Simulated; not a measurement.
SiO₂:
Space group P4₁2₁2 (No. 92); a = b = 5.082 Å, c = 7.096 Å, α = β = γ = 90.00°

```json
[
 {"atom": "Si", "site": "4a", "symmetry": "..2", "x": "0.2941", "y": "0.2941", "z": "0.0000"},
 {"atom": "O", "site": "8b", "symmetry": "1", "x": "0.2411", "y": "0.0940", "z": "0.1745"}
]
```

Relaxed at zero pressure with plane-wave PAW PBE.

The volume is raised by 9 % and shape and atoms relax at that volume. What pressure results, and how do the axes share the change?

-1.2 GPa; a 2.6 %, b 2.6 %, c 3.5 %; the energy rises by 5 meV/atom.

The gap sampled on the k-mesh is 5.52 eV before. And after?

5.39 eV.

Give the new structure.


Space group P4₁2₁2 (No. 92); a = b = 5.2163 Å, c = 7.3422 Å, α = β = γ = 90.00°

```json
[
 {"atom": "Si", "site": "4a", "symmetry": "..2", "x": "0.2761", "y": "0.2761", "z": "0.0000"},
 {"atom": "O", "site": "8b", "symmetry": "1", "x": "0.2468", "y": "0.0566", "z": "0.1554"}
]
```

The phase is kept; no other phase was compared at this pressure.

Space group P4_12_12. Symmetry was held in the PBE relaxation.

Potentials: the earlier of the program's two PAW sets.
